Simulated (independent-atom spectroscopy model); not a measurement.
**X-ray reflectivity of Sc / MgO**

Model calculation of the specular X-ray reflectivity by Parratt recursion with Névot-Croce roughness and Henke factors; no beam divergence or background; θ is the grazing angle of incidence, not 2θ. Photon energy 17479.3 eV; layers from the top.

```
layer  density (g/cm³)  thickness (nm)  roughness of its top (nm)
   Sc             2.82            2.59                       0.81
  MgO             3.58       substrate                       0.65
```

| θ (°) | log₁₀ R |
| --- | --- |
| 0.1 | -0.01 |
| 0.15 | -1.16 |
| 0.2 | -2.07 |
| 0.25 | -2.74 |
| 0.3 | -3.34 |
| 0.35 | -3.89 |
| 0.4 | -4.33 |
| 0.45 | -4.59 |
| 0.5 | -4.72 |
| 0.55 | -4.84 |
| 0.6 | -4.99 |
| 0.65 | -5.17 |
| 0.7 | -5.38 |
| 0.75 | -5.64 |
| 0.8 | -5.92 |
| 0.85 | -6.25 |
| 0.9 | -6.62 |
| 0.95 | -7.04 |
| 1 | -7.52 |
| 1.05 | -8.08 |
| 1.1 | -8.75 |

The reflectivity stays below one half from 0.15° on. Away from its ends the grid shows no minima deeper than 0.02 in log₁₀ R, and log₁₀ R is -8.8 at 1.1°.
